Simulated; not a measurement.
An input:

Input:
```yaml
crystal:
  lattice:
    - [-3.1115837055, 0.0, 0.0]
    - [-1.8707701494, 1.5096381676, 7.337541701]
    - [-0.9656979834, 3.1357179579, 0.0]
  atoms:
    - { symbol: Hg, position: [0.2722794665, 0.3333992259, 0.295386193] }
    - { symbol: Hg, position: [0.7277205335, 0.6666007741, 0.704613807] }
    - { symbol: Hg, position: [0.0, 0.0, 0.0] }
kpoints:
  mp_grid: { grid: [14, 6, 13] }
  band_path:
    path:
      - [[0.0, 0.0, 0.0], [0.5, 0.0, 0.0]]  # Γ-X
      - [[0.0, 0.5, 0.0], [0.0, 0.0, 0.0], [0.0, 0.0, 0.5]]  # Y-Γ-Z
      - [[0.5, 0.5, 0.5], [0.0, 0.0, 0.0], [0.0, 0.5, 0.5]]  # R-Γ-T
      - [[0.5, 0.0, 0.5], [0.0, 0.0, 0.0], [0.5, 0.5, 0.0]]  # U-Γ-V
    npoints: 16
basis: { xc_grid: 2 }
hamiltonian:
  xc: pbesol
  pseudopotentials: { kind: paw }
scf:
  n_extra_bands: 8
  convergence: { dr2_threshold: 0.0000000001 }
  occupations: { method: gaussian, width: 0.1 }
checkpoint: { write: metal.run }
output:
  forces: true
  stress: true
  eigenvalues: true
  cutoff_correction: 700 eV
  dos:
    e_range: [-15.0, 12.0]
    de: 0.05
    nscf_kmesh: { grid: [21, 9, 20] }
    projected: { site_lists: { cell: [Hg] } }
```

Task: How many symmetry operations and irreducible k-points will the run report?

Result: 2 operations, 548 of 1092 k-points.

Task: With a cutoff of 420 eV, how many plane waves at Γ?

Result: 1411.

It took roughly 4 core-minutes on shared server cores.

Space group P-1. The first step of the workflow began from a Materials Project structure, measured or hypothetical; the Crystallography Open Database copy checked does not list it. It is not the usual solid phase (space group No. 166). The cell keeps a stress of up to 0.3 GPa. Symmetry was held in the PBEsol relaxation; whether a distortion lowers the energy is not shown. The substance is a gas or liquid at ambient conditions. Scalar-relativistic: spin–orbit coupling is off unless named, which matters more the heavier the elements.

Potentials: the later of the program's two PAW sets.

The program is a plane-wave DFT code.
